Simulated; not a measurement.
Method: PBEsol, scalar-relativistic; no spin polarisation; PAW, 600 eV, 10×10×10 k-mesh, Gaussian smearing of 0.05 eV; PAW files: the program's generated set soft_2.

A crystal of composition XAu2, relaxed at this level of theory, gives this pattern between 10° and 80°.

Cu Kα1 powder pattern (kinematic, no thermal factors).
```csv
2θ (°),relative intensity
29.70,78
35.15,100
42.50,30
52.39,1
56.29,53
57.77,6
61.66,10
66.30,16
69.92,14
73.00,13
74.30,12
```

Question: Which lattice and cell does the pattern come from?

Answer: Tetragonal, space group I4/mmm (No. 139), a = 4.251 Å, b = 4.251 Å, c = 9.568 Å, α = 90.00°, β = 90.00°, γ = 90.00°. The line positions fix the lattice at most, not the space group, and lines under 1 % of the strongest aren't listed; this is the group of the computed cell.

The calculation on XAu2, where X is one element, gave:

```json
{
 "Band gap": "zero (metallic)",
 "Density of states at the Fermi level": "0.10 states/(eV·atom) (so small a value isn't resolved on this mesh)",
 "Formation energy from the elements (0 K, uncorrected)": "-0.35 eV/atom"
}
```

Sites: X on 2a, Au on 4e.

Question: Which element is X?
A. Th
B. Ra
C. Fr
D. Ac

Answer: B. X is Ra, so the compound is RaAu2.

This is a trial structure made by placing the elements on a prototype's sites, so it needn't be the stable form.

No spin–orbit coupling, a notable omission for heavy elements.

Run time: the PBEsol single point behind this (3 atoms in its input) took 25 s of wall time on 4 threads (processor not recorded). The program was a development build.
